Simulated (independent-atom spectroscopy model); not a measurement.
# Electron backscattering and penetration of Cs₂MoS₄

Material: Cs₂MoS₄, density 3.381 g/cm³ (from a DFT-relaxed cell). Simulated by single-scattering Monte Carlo in a thick homogeneous target (6000 tracks per energy, so values carry statistical noise): Dirac partial-wave elastic cross sections of free atoms and continuous slowing down by the Joy-Luo formula, without straggling or secondary electrons. Tracks are followed down to 3 % of the beam energy or 100 eV, whichever is larger.

Beam tilt 60° from the normal.

| beam (keV) | backscatter coefficient | mean exit energy / beam energy | depth holding 99 % of tracks (nm) | median deposition depth (nm) | radius holding 90 % of exits (nm) |
| --- | --- | --- | --- | --- | --- |
| 2 | 0.50 | 0.73 | 72 | 16 | 45 |
| 25 | 0.54 | 0.80 | 3600 | 950 | 2200 |
| 30 | 0.55 | 0.80 | 4800 | 1300 | 2900 |

Run: 1.7 s of CPU time on 1 thread of Intel(R) Xeon(R) Processor @ 2.60GHz (shared host), peak memory 0.87 GiB.
